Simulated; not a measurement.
## TlGa and its competing phases

The calculation used an electronic-structure code, DFT PBE, scalar-relativistic, plane waves, PAW. Settings: cutoff 420 eV, Γ-centred meshes spaced at most about 0.3 Å⁻¹, and about 0.25 Å⁻¹ or finer for metals (2π included), Gaussian smearing. No spin polarisation.

The zero of energy is the elements' standard structures at the same level; no fitted shifts are applied.

These are static total energies at zero pressure. Spin–orbit coupling, which can matter for Tl, is left out.

The only competitors are the elements: no database compound of this system was among the rivals.

The candidate was reached from: CaTe type (Fm-3m).

Space group Fm-3m (No. 225). a = 5.994 Å, b = 5.994 Å, c = 5.994 Å, α = 90.00°, β = 90.00°, γ = 90.00°
```json
{"atom": "Tl", "site": "4a", "symmetry": "m-3m", "x": "0.0000", "y": "0.0000", "z": "0.0000"}
{"atom": "Ga", "site": "4b", "symmetry": "m-3m", "x": "0.5000", "y": "0.0000", "z": "0.0000"}
```

Problem. Where does it stand against these competitors?

Solution. Not stable. Its formation energy is 0.195 eV/atom. The lowest competing mixture at this composition is this:

| phase | space group | source | share of atoms | ΔE_f (eV/atom) |
| --- | --- | --- | --- | --- |
| Tl | - | element | 0.5000 | -0.0014 |
| Ga | - | element | 0.5000 | -0.0013 |

The lowest database cells of Tl (-0.0014) and Ga (-0.0013) lie slightly below the reference, hence the non-zero entries.

The mixture lies at -0.001 eV/atom, and the candidate lies 196 meV/atom above it (197 meV/atom from unrounded values). The candidate matches no cell in the subsets of the Crystallography Open Database and the Materials Project at hand. It is metastable at best. Whether it is a true minimum wasn't tested by phonons. It has the rock salt type.
